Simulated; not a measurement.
A relaxation computed with an electronic-structure code, from input to last step.

```yaml
crystal:
  lattice:
    - [4.0801919089, 2.3556998968, 6.8664889895]
    - [-4.0801919089, 2.3556998968, 6.8664889895]
    - [0.0, -4.7113997938, 6.8664889895]
  atoms:
    - { symbol: Na, position: [0.5, 0.5, 0.5] }
    - { symbol: Na, position: [0.0, 0.0, 0.0] }
    - { symbol: Sr, position: [0.1775, 0.3225, 0.75] }
    - { symbol: Sr, position: [0.75, 0.1775, 0.3225] }
    - { symbol: Sr, position: [0.3225, 0.75, 0.1775] }
    - { symbol: Sr, position: [0.8225, 0.6775, 0.25] }
    - { symbol: Sr, position: [0.25, 0.8225, 0.6775] }
    - { symbol: Sr, position: [0.6775, 0.25, 0.8225] }
basis:
  ecutwfc: 420
kpoints:
  mp_grid: { grid: [3, 3, 3] }
hamiltonian:
  xc: pbe
scf:
  occupations: { method: gaussian, width: 0.1 }
  lower_state_search: "off"
output:
  forces: true
  stress: true
  eigenvalues: true
relax:
  adjacent_minimum: "off"
  f_tol: 0.04
  max_steps: 70
  cell: { stress_tol: 0.4 }
```

```bash
dft run input.yaml --threads 1 --pin off --max-ram 2560MiB --backend cpu --events-out ev --progress --plain --runs-dir out
```

These are results of DFT PBE, scalar-relativistic, plane waves, PAW, not measurements.

Of 9 frames 9 are shown, positions in Å and forces in eV/Å; the SCF threshold varies from step to step. Steps run on the plane waves of an earlier cell, with a Pulay correction in the pressure. The basis is chosen afresh for the last frame, the zero of the energies, and at times for earlier ones too; energy and pressure step there, also at an unchanged geometry.

```xyz
8
Lattice="4.0802 2.3557 6.8665 -4.0802 2.3557 6.8665 0.0000 -4.7114 6.8665" Properties=species:S:1:pos:R:3:forces:R:3 pbc="T T T" step=1 free_energy_over_end_meV_per_atom=529.75 pressure_GPa=4.90
Na    0.0000    0.0000   10.2997    0.0000    0.0000    0.0000
Na    0.0000    0.0000    0.0000    0.0000    0.0000    0.0000
Sr   -0.5916   -2.3557    8.5831   -0.7323    0.0000    0.0000
Sr    2.3359    0.6655    8.5831    0.3662   -0.6342    0.0000
Sr   -1.7443    1.6902    8.5831    0.3662    0.6342    0.0000
Sr    0.5916    2.3557   12.0164    0.7323    0.0000    0.0000
Sr   -2.3359   -0.6655   12.0164   -0.3662    0.6342    0.0000
Sr    1.7443   -1.6902   12.0164   -0.3662   -0.6342    0.0000
8
Lattice="4.2258 2.4398 7.1361 -4.2258 2.4398 7.1361 0.0000 -4.8796 7.1361" Properties=species:S:1:pos:R:3:forces:R:3 pbc="T T T" step=2 free_energy_over_end_meV_per_atom=303.01 pressure_GPa=2.32
Na    0.0000    0.0000   10.7041    0.0000    0.0000    0.0000
Na    0.0000    0.0000    0.0000    0.0000    0.0000    0.0000
Sr   -0.8145   -2.4398    8.9201   -0.6134    0.0000    0.0000
Sr    2.5202    0.5145    8.9201    0.3067   -0.5312    0.0000
Sr   -1.7057    1.9253    8.9201    0.3067    0.5312    0.0000
Sr    0.8145    2.4398   12.4881    0.6134    0.0000    0.0000
Sr   -2.5202   -0.5145   12.4881   -0.3067    0.5312    0.0000
Sr    1.7057   -1.9253   12.4881   -0.3067   -0.5312    0.0000
8
Lattice="4.2917 2.4778 7.2869 -4.2917 2.4778 7.2869 0.0000 -4.9557 7.2869" Properties=species:S:1:pos:R:3:forces:R:3 pbc="T T T" step=3 free_energy_over_end_meV_per_atom=185.86 pressure_GPa=0.97
Na    0.0000    0.0000   10.9304    0.0000    0.0000    0.0000
Na    0.0000    0.0000    0.0000    0.0000    0.0000    0.0000
Sr   -1.0323   -2.4778    9.1086   -0.5170    0.0000    0.0000
Sr    2.6620    0.3449    9.1086    0.2585   -0.4477    0.0000
Sr   -1.6297    2.1329    9.1086    0.2585    0.4477    0.0000
Sr    1.0323    2.4778   12.7521    0.5170    0.0000    0.0000
Sr   -2.6620   -0.3449   12.7521   -0.2585    0.4477    0.0000
Sr    1.6297   -2.1329   12.7521   -0.2585   -0.4477    0.0000
8
Lattice="4.3076 2.4870 7.3669 -4.3076 2.4870 7.3669 0.0000 -4.9739 7.3669" Properties=species:S:1:pos:R:3:forces:R:3 pbc="T T T" step=4 free_energy_over_end_meV_per_atom=108.22 pressure_GPa=0.18
Na    0.0000    0.0000   11.0503    0.0000    0.0000    0.0000
Na    0.0000    0.0000    0.0000    0.0000    0.0000    0.0000
Sr   -1.2420   -2.4870    9.2086   -0.4241    0.0000    0.0000
Sr    2.7748    0.1679    9.2086    0.2120   -0.3673    0.0000
Sr   -1.5328    2.3191    9.2086    0.2120    0.3673    0.0000
Sr    1.2420    2.4870   12.8920    0.4241    0.0000    0.0000
Sr   -2.7748   -0.1679   12.8920   -0.2120    0.3673    0.0000
Sr    1.5328   -2.3191   12.8920   -0.2120   -0.3673    0.0000
8
Lattice="4.2818 2.4721 7.3983 -4.2818 2.4721 7.3983 0.0000 -4.9442 7.3983" Properties=species:S:1:pos:R:3:forces:R:3 pbc="T T T" step=5 free_energy_over_end_meV_per_atom=48.80 pressure_GPa=-0.22
Na    0.0000    0.0000   11.0974    0.0000    0.0000    0.0000
Na    0.0000    0.0000    0.0000    0.0000    0.0000    0.0000
Sr   -1.4393   -2.4721    9.2479   -0.3211    0.0000    0.0000
Sr    2.8605   -0.0104    9.2479    0.1605   -0.2780    0.0000
Sr   -1.4213    2.4825    9.2479    0.1605    0.2780    0.0000
Sr    1.4393    2.4721   12.9470    0.3211    0.0000    0.0000
Sr   -2.8605    0.0104   12.9470   -0.1605    0.2780    0.0000
Sr    1.4213   -2.4825   12.9470   -0.1605   -0.2780    0.0000
8
Lattice="4.2249 2.4393 7.3964 -4.2249 2.4393 7.3964 0.0000 -4.8785 7.3964" Properties=species:S:1:pos:R:3:forces:R:3 pbc="T T T" step=6 free_energy_over_end_meV_per_atom=7.85 pressure_GPa=-0.27
Na    0.0000    0.0000   11.0945    0.0000    0.0000    0.0000
Na    0.0000    0.0000    0.0000    0.0000    0.0000    0.0000
Sr   -1.6197   -2.4393    9.2455   -0.1497    0.0000    0.0000
Sr    2.9223   -0.1830    9.2455    0.0749   -0.1296    0.0000
Sr   -1.3026    2.6223    9.2455    0.0749    0.1296    0.0000
Sr    1.6197    2.4393   12.9436    0.1497    0.0000    0.0000
Sr   -2.9223    0.1830   12.9436   -0.0749    0.1296    0.0000
Sr    1.3026   -2.6223   12.9436   -0.0749   -0.1296    0.0000
8
Lattice="4.1559 2.3994 7.3637 -4.1559 2.3994 7.3637 0.0000 -4.7988 7.3637" Properties=species:S:1:pos:R:3:forces:R:3 pbc="T T T" step=7 free_energy_over_end_meV_per_atom=6.73 pressure_GPa=0.07
Na    0.0000    0.0000   11.0455    0.0000    0.0000    0.0000
Na    0.0000    0.0000    0.0000    0.0000    0.0000    0.0000
Sr   -1.7845   -2.3994    9.2046    0.1982    0.0000    0.0000
Sr    2.9702   -0.3457    9.2046   -0.0991    0.1716    0.0000
Sr   -1.1857    2.7451    9.2046   -0.0991   -0.1716    0.0000
Sr    1.7845    2.3994   12.8864   -0.1982    0.0000    0.0000
Sr   -2.9702    0.3457   12.8864    0.0991   -0.1716    0.0000
Sr    1.1857   -2.7451   12.8864    0.0991    0.1716    0.0000
8
Lattice="4.1944 2.4216 7.3469 -4.1944 2.4216 7.3469 0.0000 -4.8432 7.3469" Properties=species:S:1:pos:R:3:forces:R:3 pbc="T T T" step=8 free_energy_over_end_meV_per_atom=0.13 pressure_GPa=-0.12
Na    0.0000    0.0000   11.0204    0.0000    0.0000    0.0000
Na    0.0000    0.0000    0.0000    0.0000    0.0000    0.0000
Sr   -1.6977   -2.4216    9.1837   -0.0253    0.0000    0.0000
Sr    2.9460   -0.2594    9.1837    0.0126   -0.0219    0.0000
Sr   -1.2483    2.6810    9.1837    0.0126    0.0219    0.0000
Sr    1.6977    2.4216   12.8571    0.0253    0.0000    0.0000
Sr   -2.9460    0.2594   12.8571   -0.0126    0.0219    0.0000
Sr    1.2483   -2.6810   12.8571   -0.0126   -0.0219    0.0000
8
Lattice="4.1944 2.4216 7.3469 -4.1944 2.4216 7.3469 0.0000 -4.8432 7.3469" Properties=species:S:1:pos:R:3:forces:R:3 pbc="T T T" step=9 free_energy_over_end_meV_per_atom=0.00 pressure_GPa=-0.12
Na    0.0000    0.0000   11.0204    0.0000    0.0000    0.0000
Na    0.0000    0.0000    0.0000    0.0000    0.0000    0.0000
Sr   -1.6977   -2.4216    9.1837   -0.0253    0.0000    0.0000
Sr    2.9460   -0.2594    9.1837    0.0126   -0.0219    0.0000
Sr   -1.2483    2.6810    9.1837    0.0126    0.0219    0.0000
Sr    1.6977    2.4216   12.8571    0.0253    0.0000    0.0000
Sr   -2.9460    0.2594   12.8571   -0.0126    0.0219    0.0000
Sr    1.2483   -2.6810   12.8571   -0.0126   -0.0219    0.0000
```

The start puts this composition into another compound's structure type, which needn't suit it. At the end the space group is R-3c (tolerance 0.05 Å).

Time: 61 s on 1 thread of Arm Neoverse V2, with other jobs on the host, peak memory 0.59 GiB.

The k mesh is coarse.